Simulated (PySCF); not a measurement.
A molecule has these computed properties:

```
Item                                                                                                   Value
------------------------------------------------------------------------------------------------  ----------
dipole moment (r2SCAN/def2-TZVPD, PySCF; gas phase, geometry ωB97X-D3(BJ)/def2-SVP)                   0.57 D
highest occupied level (PBE/def2-TZVPD, PySCF; gas phase, geometry ωB97X-D3(BJ)/def2-SVP)           -7.94 eV
highest occupied level (r2SCAN/def2-TZVPD, PySCF; gas phase, geometry ωB97X-D3(BJ)/def2-SVP)        -8.30 eV
dipole moment (PBE/def2-TZVPD, PySCF; gas phase, geometry ωB97X-D3(BJ)/def2-SVP)                      0.54 D
orbital gap (PBE/def2-TZVPD, PySCF; gas phase, geometry ωB97X-D3(BJ)/def2-SVP)                       3.08 eV
orbital gap (r2SCAN/def2-TZVPD, PySCF; gas phase, geometry ωB97X-D3(BJ)/def2-SVP)                    3.53 eV
mean static polarisability (r2SCAN/def2-TZVPD, PySCF; gas phase, geometry ωB97X-D3(BJ)/def2-SVP)  64.1 bohr³
mean static polarisability (PBE/def2-TZVPD, PySCF; gas phase, geometry ωB97X-D3(BJ)/def2-SVP)     66.5 bohr³
```

### Question
Identify it.
(A) HAlClF (SMILES [F][AlH][Cl])
(B) Cl3Ti (SMILES [Cl][Ti]([Cl])[Cl], multiplicity 2)
(C) HO3W+ (SMILES [O]=[W+](=[O])[OH])
(D) Cl2OTi (SMILES [O]=[Ti]([Cl])[Cl])

### Answer
D, Cl2OTi (SMILES [O]=[Ti]([Cl])[Cl]). The others differ: HAlClF (SMILES [F][AlH][Cl]) has dipole moment 1.26 D (PBE/def2-TZVPD, PySCF; gas phase, geometry PBE-D3(BJ)/def2-TZVP) and orbital gap 6.07 eV (PBE/def2-TZVPD, PySCF; gas phase, geometry PBE-D3(BJ)/def2-TZVP); Cl3Ti (SMILES [Cl][Ti]([Cl])[Cl], multiplicity 2) has dipole moment 0.00 D (PBE/def2-TZVPD, PySCF; gas phase, geometry PBE0-D3(BJ)/def2-SVP) and mean static polarisability 83.5 bohr³ (PBE/def2-TZVPD, PySCF; gas phase, geometry PBE0-D3(BJ)/def2-SVP); HO3W+ (SMILES [O]=[W+](=[O])[OH]) has highest occupied level -13.76 eV (PBE/def2-TZVPD, PySCF; gas phase, geometry PBE0-D3(BJ)/def2-SVP) and orbital gap 2.50 eV (PBE/def2-TZVPD, PySCF; gas phase, geometry PBE0-D3(BJ)/def2-SVP).
